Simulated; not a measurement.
Each is relaxed and computed with DFT-PBE with PAW potentials. Which is the only metal?
A) BN, rock salt
B) GeSe, wurtzite
C) CoGe, rock salt
D) BaO, rock salt

C, CoGe, rock salt. CoGe: metal; GeSe: gap 0.91 eV (indirect); BN: gap 1.13 eV (indirect); BaO: gap 2.10 eV (direct). Constructed cells (a structure type filled with these elements, in neither database checked): CoGe, rock salt; GeSe, wurtzite; BN, rock salt. Not the usual ambient phase: CoGe, rock salt; GeSe, wurtzite; BN, rock salt. The GeSe cell kept wurtzite's symmetry but relaxed far from its ideal shape, to nearly flat Ge–Se layers. Began spin-polarised and lost the moments: CoGe, rock salt. Unstable at this level: CoGe, rock salt; BN, rock salt. All cells were relaxed under the symmetry of their starts (and spin orders); stability against distortions was not tested throughout. Spin–orbit coupling is left out wherever it is not named.

Potentials: the later of the program's two PAW sets.
